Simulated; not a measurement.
NaHO:
```xyz
6
Lattice="3.4369 0.0000 0.0000 0.0000 3.4226 0.0000 -1.7110 0.0000 5.7924" Properties=species:S:1:pos:R:3 pbc="T T T"
Na     0.8665     0.8557     4.7871
Na     0.8594     2.5670     1.0053
H      2.5792     0.8557     2.2991
H     -0.8533     2.5670     3.4933
O     -0.8516     2.5670     4.4636
O      2.5776     0.8557     1.3288
```

Relaxed with PBE. Special points in fractions of this cell's reciprocal vectors: Γ (0.000, 0.000, 0.000); Z (0.000, 0.500, 0.000); D (0.000, 0.500, 0.500); B (0.000, 0.000, 0.500); A (-0.500, 0.000, 0.500); E (-0.500, 0.500, 0.500); C2 (-0.500, 0.500, 0.000); Y2 (-0.500, 0.000, 0.000).

**Question.** List the band energies nearest the valence-band maximum at these points for plane-wave PAW PBE.

**Answer.** In eV from the valence-band maximum; about four levels below and three above (degenerate sets whole), none deeper than 8.9 eV; points with the same levels are listed once.

```csv
k,below,above
Γ,-0.33 -0.18 -0.16 0.00,2.84 8.40 8.42
Z,-1.55 -1.55 -0.15 -0.15,6.31 6.31 9.49 9.49
D,-1.34 -1.34 -0.15 -0.15,6.08 6.08 9.37 9.37
B,-0.31 -0.19 -0.16 -0.03,3.86 6.13 10.31
A,-1.64 -1.27 -0.24 -0.08,5.88 6.53 9.01
E,-1.26 -1.26 -0.91 -0.91,8.17 8.17 8.48 8.48
C2,-1.26 -1.26 -0.91 -0.91,8.16 8.16 8.48 8.48
```

Space group P2_1/m. The first step of the workflow began from a Materials Project structure, measured or hypothetical; the Crystallography Open Database files this formula in space group No. 11, but the cells were not matched. Its standing as an ambient phase is unchecked. The cell was relaxed with PBE under the symmetry of its start; its stability against distortions is not shown here.

Potentials: the later of the program's two PAW sets.
